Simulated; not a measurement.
CuPt in space group R-3m (No. 166; Cu on 3a, Pt on 3b) at seven volumes, DFT-LDA with PAW potentials, shape and atoms relaxed at each. One row is withheld.

```csv
V (Å³/atom),P (GPa)
11.891,29.84
12.283,18.02
12.675,8.18
13.067,0.00
13.459,?
13.851,-12.44
14.243,-17.10
```

Fit the shown pressures and predict the withheld one.

P = (3/2)B₀(x^(7/2) − x^(5/2))[1 + (3/4)(B′ − 4)(x − 1)] with x = (V₀/V)^(2/3). Least squares on the six rows gives V₀ = 13.067 Å³/atom, B₀ = 248 GPa, B′ = 5.16. At V = 13.459, x = 0.9805 and P = -6.79 GPa. The run itself gave -6.80 GPa.

The first step of the workflow began from a Materials Project structure. This is the L1₁ structure, the well-known ordered phase of CuPt: close-packed layers of Cu and Pt alternate along a body diagonal of an fcc-like lattice, which the ordering distorts rhombohedrally. The cell was relaxed with LDA under the symmetry of its start; of distortions, only those at the zone centre were tested. The run is not spin-polarised. Scalar-relativistic: spin–orbit coupling is off unless named, which matters more the heavier the elements.

Potentials: the later of the program's two PAW sets.
